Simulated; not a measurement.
Nb₂F₂N:
```yaml
crystal:
  lattice:
    - [2.91481, 0.00000, 0.00000]
    - [-1.45740, 2.52430, 0.00000]
    - [0.00000, 0.00000, 38.00000]
  atoms:
    - { symbol: F, position: [0.33333, 0.66667, 0.42392] }
    - { symbol: Nb, position: [0.66667, 0.33333, 0.46309] }
    - { symbol: N, position: [0.00000, 0.00000, 0.50000] }
    - { symbol: Nb, position: [0.33333, 0.66667, 0.53691] }
    - { symbol: F, position: [0.66667, 0.33333, 0.57608] }
```
The layer is periodic in x and y and isolated along z.

Relaxed with PBE. Special points in fractions of this cell's reciprocal vectors: Γ (0.000, 0.000, 0.000); M (0.500, 0.000, 0.000); K (0.333, 0.333, 0.000).

Problem. List the band energies nearest the Fermi level at these points for PBE with spin–orbit coupling (plane waves, PAW).

Solution. In eV from the Fermi level; about four levels below and three above (degenerate sets whole), none deeper than 8.9 eV; points with the same levels are listed once.

| k | below | above |
|---|---|---|
| Γ | -0.71 -0.71 -0.06 -0.06 | 0.62 0.62 0.68 0.68 |
| M | -3.96 -3.96 -1.42 -1.42 | 2.17 2.17 2.43 2.43 |
| K | -6.08 -6.08 -0.67 -0.67 | 0.19 0.19 0.25 0.25 |

Space group P-3m1 (M2XT2 MXene (fcc sites)-type). The layer was typed in or built on a layer type; whether it exists free-standing was not checked. The PBE relaxation kept the symmetry of its start; whether a distortion lowers the energy is not shown. The workflow began spin-polarised and lost its moments.

Potentials: the later of the program's two PAW sets.
